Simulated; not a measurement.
input.yaml:

```yaml
crystal:
  lattice:
    - [-2.1480222838, 2.1480222838, 10.2359872428]
    - [2.1480222838, -2.1480222838, 10.2359872428]
    - [2.1480222838, 2.1480222838, -10.2359872428]
  atoms:
    - { symbol: Ac, position: [0.3529375587, 0.3529375587, 0.0] }
    - { symbol: Ac, position: [0.6470624413, 0.6470624413, 0.0] }
    - { symbol: Sc, position: [0.5, 0.0, 0.5] }
    - { symbol: Sc, position: [0.0, 0.5, 0.5] }
    - { symbol: Si, position: [0.0894534725, 0.0894534725, 0.0] }
    - { symbol: Si, position: [0.9105465275, 0.9105465275, 0.0] }
basis:
  ecutwfc: 600
  ecutrho_ratio: 5
kpoints:
  mp_grid: { grid: [6, 6, 6] }
hamiltonian:
  xc: pbe
scf:
  occupations: { method: gaussian, width: 0.05 }
output:
  forces: true
  stress: true
  eigenvalues: true
relax:
  f_tol: 0.04
  max_steps: 40
  cell: { stress_tol: 0.4, fix: [volume] }
```

Launched as:
```sh
dft run input.yaml --threads 8 --pin off --max-ram 12288MiB --backend cpu --events-out ev --progress --plain --runs-dir out
```

This is a trial structure made by placing the elements on a prototype's sites, so it needn't be the stable form.

Output, machine lines left out:

```
Pseudopotentials: kind: paw
Pseudopotential: Ac, paw, valence charge 21, recommended cutoff 590 eV (normal), Ac.paw
Pseudopotential: Sc, paw, valence charge 11, recommended cutoff 420 eV (normal), Sc.paw
Pseudopotential: Si, paw, valence charge 4, recommended cutoff 420 eV (normal), Si.paw
Crystal: 6 atoms, lattice volume = 188.915 Å³
Basis set: ecut = 600 eV, 6337 PW (Γ), FFT grids on a1+a3, a2+a3, a3, exchange–correlation on 80×80×192 points (8 copies of the dense FFT grid, shifted against one another)
Bands: 44, of which v1, the nominal top of the filled ones, is band 36 counted from 1 (35 counted from 0)
Symmetry: 16 space group operations
Space group: I4/mmm (ITA 139), of the structure as read, at distance tolerance 5.7e-5 Å
k-points: 30 of 216
Initial density: superposition of atomic densities (chi_scale 0.1, normalization cell, long waves kept (reshape's long-wave potential 0.33 eV rms))
Initial wavefunctions: pseudopotential atomic-orbital guess
Functional: x = pbe(κ = 0.804, μ = 0.21951), c = pbe(β = 0.06672)
```

```
SCF iter   1: F=—  HF=-37616.289967 eV  |F-HF|=—  |Δ(HF+E_count)|=         —  Δρ=2.66e-2  dr2=5.46e0  ethr=3.10e-3  ⟨swp⟩=8.7  Hψ=5557  notcnv=0
SCF iter   2: F=—  HF=-37615.710442 eV  |F-HF|=—  |Δ(HF+E_count)|=   5.80e-1  Δρ=1.54e-2  dr2=4.58e0  ethr=3.10e-3  ⟨swp⟩=2.8  Hψ=1958  notcnv=0  defer=70
SCF iter   3: F=—  HF=-37615.411720 eV  |F-HF|=—  |Δ(HF+E_count)|=   2.99e-1  Δρ=8.88e-3  dr2=1.02e0  ethr=3.10e-3  ⟨swp⟩=2.1  Hψ=1452  notcnv=0  defer=70
SCF iter   4: F=—  HF=-37615.286319 eV  |F-HF|=—  |Δ(HF+E_count)|=   1.25e-1  Δρ=1.77e-3  dr2=2.15e-2  ethr=1.42e-3  ⟨swp⟩=2.8  Hψ=1809  notcnv=0  defer=71
SCF iter   5: F=—  HF=-37615.287568 eV  |F-HF|=—  |Δ(HF+E_count)|=   1.25e-3  Δρ=6.17e-4  dr2=1.76e-3  ethr=2.98e-5  ⟨swp⟩=2.0  Hψ=1828  notcnv=0  defer=71
SCF iter   6: F=—  HF=-37615.287687 eV  |F-HF|=—  |Δ(HF+E_count)|=   1.19e-4  Δρ=1.80e-4  dr2=2.33e-4  ethr=2.45e-6  ⟨swp⟩=2.0  Hψ=1518  notcnv=0  defer=71
SCF iter   7: F=—  HF=-37615.287711 eV  |F-HF|=—  |Δ(HF+E_count)|=   2.47e-5  Δρ=6.26e-5  dr2=1.50e-5  ethr=3.24e-7  ⟨swp⟩=2.0  Hψ=1611  notcnv=0  defer=71
SCF iter   8: F=—  HF=-37615.287778 eV  |F-HF|=—  |Δ(HF+E_count)|=   6.70e-5  Δρ=1.32e-5  dr2=4.02e-7  ethr=2.09e-8  ⟨swp⟩=2.0  Hψ=1707  notcnv=0  defer=71
SCF iter   9: F=-37615.287779 eV  HF=-37615.287779 eV  |F-HF|=7.38e-9  |Δ(HF+E_count)|=   1.54e-7  Δρ=4.42e-6  dr2=3.64e-8  ethr=1.39e-10  ⟨swp⟩=14.9  Hψ=7574  notcnv=0
SCF 1 converged in 9 iterations: F = -37615.287779 eV  dr2 = 3.64e-8
...
SCF 2 converged in 7 iterations: F = -37615.336196 eV  dr2 = 4.02e-7
SCF 3 converged in 6 iterations: F = -37615.359995 eV  dr2 = 2.87e-7
SCF 4 converged in 6 iterations: F = -37615.362473 eV  dr2 = 1.14e-7
...
SCF iter   4: F=-37615.362508 eV  HF=-37615.362508 eV  |F-HF|=1.16e-8  |Δ(HF+E_count)|=   5.08e-7  Δρ=9.13e-7  dr2=2.96e-9  ethr=2.81e-11  ⟨swp⟩=1.1  Hψ=1328  notcnv=0
SCF iter   5: F=-37615.362508 eV  HF=-37615.362508 eV  |F-HF|=6.77e-10  |Δ(HF+E_count)|=   1.26e-8  Δρ=2.30e-7  dr2=6.51e-11  ethr=4.11e-12  ⟨swp⟩=2.0  Hψ=1575  notcnv=0
SCF iter   6: F=-37615.362508 eV  HF=-37615.362508 eV  |F-HF|=0.00e0  |Δ(HF+E_count)|=  6.77e-10  Δρ=4.66e-8  dr2=1.22e-11  ethr=1.00e-12  ⟨swp⟩=4.6  Hψ=4601  notcnv=0
SCF 5 converged in 6 iterations: F = -37615.362508 eV  dr2 = 1.22e-11
```

```
SCF converged after 6 iterations
Free energy (F): -37615.362508 eV
E sigma→0 (E₀):  -37615.359525 eV
Entropy (-TS):   -0.005967 eV (-0.995 meV/atom)
Fermi energy:    9.628388 eV
--- Per-component energies (eV) ---
  E_band       = -1720.733996
  E_kinetic    = 1387.084235
  E_local      = -9625.579277  (includes V_loc(G=0)·N_el)
  E_nonlocal   = 1476.868856
  E_hartree    = 3471.944067
  E_xc         = -1552.298959
  E_vxc        = -793.298338  (∫ρ·V_xc dr)
  E_paw        = -26237.460664  (= ΣΔE_a)
  E_vpaw       = -1109.699040  (= ΣTr[D̂ρ^β])
  E_aug_tail   = 0.001316  (compensation charges beyond the density's cutoff)
  E_ewald      = -6535.916114
  E_smearing   = -0.005967  (= −TS)
--- Forces (eV/Å), atoms counted from 1 ---
  atom   1  Ac     0.00000000     0.00000000    -0.01443568
  atom   2  Ac     0.00000000     0.00000000     0.01443568
  atom   3  Sc     0.00000000     0.00000000     0.00000000
  atom   4  Sc     0.00000000     0.00000000     0.00000000
  atom   5  Si     0.00000000     0.00000000    -0.03435116
  atom   6  Si     0.00000000     0.00000000     0.03435116
--- Stress (GPa, compression-positive) ---
       -2.395667       0.000000       0.000000
        0.000000      -2.395667       0.000000
        0.000000       0.000000      -2.432012
  P = ⅓ Tr σ = -2.4078 GPa (-24.078 kbar)
--- Relaxed structure (4 steps of the walk, 4 accepted, 1 SCFs on fresh bases) ---
  F+E_penalty+E_count = -37615.36250845 eV   max|allowed force component| = 3.435e-2 eV/Å   (the final SCF, on the basis selected at the relaxed cell)
  cell:  # Å, volume = 188.9154 Å³
    - [-2.19662, 2.19662, 9.78806]
    - [2.19662, -2.19662, 9.78806]
    - [2.19662, 2.19662, -9.78806]
  atoms:
    - { symbol: Ac, position: [0.34524, 0.34524, 0.00000] }
    - { symbol: Ac, position: [0.65476, 0.65476, 0.00000] }
    - { symbol: Sc, position: [0.5, 0.00000, 0.5] }
    - { symbol: Sc, position: [0.00000, 0.5, 0.5] }
    - { symbol: Si, position: [0.09476, 0.09476, 0.00000] }
    - { symbol: Si, position: [0.90524, 0.90524, 0.00000] }
```

In short (PBE): energy lowered by 12.5 meV/atom, pressure -2.4 GPa, gap on the mesh zero (metallic).

It took of the order of 90 core-seconds on a shared host.

Spin–orbit coupling, which matters for such heavy elements, is left out. The k-mesh is coarse, so small energy differences aren't converged.
